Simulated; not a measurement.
**Question.** Each is relaxed and computed with DFT-PBEsol with PAW potentials. Which is the only metal?
A) B4C, Cm (Pearson symbol mS30)
B) AlBN2, chalcopyrite
C) BAs, P6_222 (B on 3d, As on 3c)
D) BRu, CsCl type

**Answer.** D, BRu, CsCl type. BRu: metal; BAs: gap 0.31 eV (indirect); B4C: gap 2.82 eV (indirect); AlBN2: gap 2.69 eV (direct). Constructed cells (a structure type filled with these elements, in neither database checked): BRu, CsCl type. Typed or built starts, not in the databases checked: BAs, P6_222 (B on 3d, As on 3c); AlBN2, chalcopyrite. Not the usual ambient phase: BAs, P6_222 (B on 3d, As on 3c). Standing as an ambient phase not checked: B4C, Cm (Pearson symbol mS30). All cells were relaxed under the symmetry of their starts (and spin orders); stability against distortions was not tested throughout. Rows with no word on spin ran without spin polarisation. Spin–orbit coupling is left out wherever it is not named.

Potentials: the earlier of the program's two PAW sets. The files were generated under PBE; for other functionals the program regenerates the frozen cores, and for LDA and PBEsol the local potential too.
